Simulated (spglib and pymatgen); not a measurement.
## Cs$_{2}$PtC$_{2}$ in P-3m1

```cif
data_C2Cs2Pt
_chemical_formula_sum 'Cs2 Pt1 C2'
_space_group_name_H-M_alt 'P-3m1'
_space_group_IT_number 164
_space_group_name_Hall '-P 3 2"'
_cell_length_a 5.70110
_cell_length_b 5.70110
_cell_length_c 5.21268
_cell_angle_alpha 90.000
_cell_angle_beta 90.000
_cell_angle_gamma 120.000
loop_
_atom_site_label
_atom_site_type_symbol
_atom_site_symmetry_multiplicity
_atom_site_Wyckoff_symbol
_atom_site_fract_x
_atom_site_fract_y
_atom_site_fract_z
_atom_site_occupancy
Cs1 Cs 2 d 0.33333 0.66667 0.27555 1
Pt1 Pt 1 a 0.00000 0.00000 0.00000 1
C1 C 2 c 0.00000 0.00000 0.37828 1
```

Task: How many optical modes are there at Γ, of which symmetry, and which show in IR and Raman spectra?

Result: Point group -3m, 5 atoms in the primitive cell, 15 modes. Γ = 2A1g + 2Eg + 3A2u + 3Eu. Acoustic: A2u + Eu. IR active: 2A2u + 2Eu. Raman active: 2A1g + 2Eg. Silent: none. (Labels as in phonopy's character tables, standard setting.)

Structure: Materials Project mp-505825, relaxed with DFT. (spglib and pymatgen; tolerance 0.01 Å.)
